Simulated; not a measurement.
The relaxed structure here is a generated cell of Ta2N: the first start was made by placing the elements on the sites of a structure type, and the end was not matched to a known phase here, so it may be hypothetical.

One stationary structure of Ta2N. Space group Pbcn (No. 60). Method: r2SCAN (plane waves to 500 eV, PAW, scalar-relativistic).

```cif
data_N4Ta8
_chemical_formula_sum 'N4 Ta8'
_space_group_name_H-M_alt 'P 1'
_space_group_IT_number 1
_cell_length_a 4.91745
_cell_length_b 6.19342
_cell_length_c 5.22863
_cell_angle_alpha 90.000
_cell_angle_beta 90.000
_cell_angle_gamma 90.000
loop_
_space_group_symop_operation_xyz
  'x, y, z'
loop_
_atom_site_label
_atom_site_type_symbol
_atom_site_fract_x
_atom_site_fract_y
_atom_site_fract_z
_atom_site_occupancy
N1 N 0.50000 0.12067 0.75000 1
N2 N 0.00000 0.37933 0.25000 1
N3 N 0.50000 0.87933 0.25000 1
N4 N 0.00000 0.62067 0.75000 1
Ta1 Ta 0.25602 0.37516 0.91631 1
Ta2 Ta 0.75602 0.12484 0.08369 1
Ta3 Ta 0.74398 0.62484 0.08369 1
Ta4 Ta 0.24398 0.87516 0.91631 1
Ta5 Ta 0.74398 0.37516 0.58369 1
Ta6 Ta 0.24398 0.12484 0.41631 1
Ta7 Ta 0.25602 0.62484 0.41631 1
Ta8 Ta 0.75602 0.87516 0.58369 1
```

```json
{
 "volume_per_atom": "13.27 Å³",
 "density": "15.68 g/cm³",
 "band_gap": "no gap (metallic)",
 "Density of states at the Fermi level": "about 0.41 states/eV/atom (0.05 eV Fermi–Dirac broadening, 8×6×7 k-mesh)",
 "shortest_distances": "N–Ta 2.15 Å; Ta–Ta 2.96 Å; N–N 3.01 Å",
 "k-mesh": "8×6×7"
}
```

Band energies at high-symmetry points (eV from the Fermi level; labels of this space group; no spin-orbit coupling), from −5 eV up to 2.2 eV:

```csv
point,energies
Γ,-4.34 -3.63 -2.95 -2.89 -2.84 -2.72 -2.67 -1.98 -1.22 -0.96 -0.63 -0.63 -0.19 0.06 0.26 0.79 0.88 1.05 2.17
X,-3.74 -3.74 -3.26 -3.26 -2.36 -2.36 -2.04 -2.04 -1.82 -1.82 -1.59 -1.59 -0.60 -0.60 -0.43 -0.43 1.47 1.47 1.67 1.67
S,-3.36 -3.36 -3.08 -3.08 -2.74 -2.74 -2.43 -2.43 -2.02 -2.02 -1.68 -1.68 -0.61 -0.61 -0.41 -0.41 1.07 1.07 1.26 1.26
Y,-4.73 -4.73 -3.20 -3.20 -2.81 -2.81 -2.72 -2.72 -2.19 -2.19 -1.53 -1.53 0.38 0.38 0.65 0.65 1.30 1.30 1.41 1.41 1.92 1.92
Z,-4.74 -4.74 -4.26 -4.26 -3.07 -3.07 -2.40 -2.40 -1.83 -1.83 -1.81 -1.81 0.33 0.33 1.18 1.18 1.24 1.24 1.71 1.71
U,-3.64 -3.64 -3.64 -3.64 -2.76 -2.76 -2.76 -2.76 -1.68 -1.68 -1.68 -1.68 -0.02 -0.02 -0.02 -0.02 1.38 1.38 1.38 1.38
R,-3.63 -3.63 -3.63 -3.63 -2.73 -2.73 -2.73 -2.73 -1.51 -1.51 -1.51 -1.51 -0.73 -0.73 -0.73 -0.73 0.39 0.39 0.39 0.39
T,-4.05 -4.05 -4.05 -4.05 -3.20 -3.20 -3.20 -3.20 -1.92 -1.92 -1.92 -1.92 0.86 0.86 0.86 0.86 1.62 1.62 1.62 1.62
```

No spin polarisation in the result.

The run could not lose the symmetry of its start, so the end can be a saddle point.
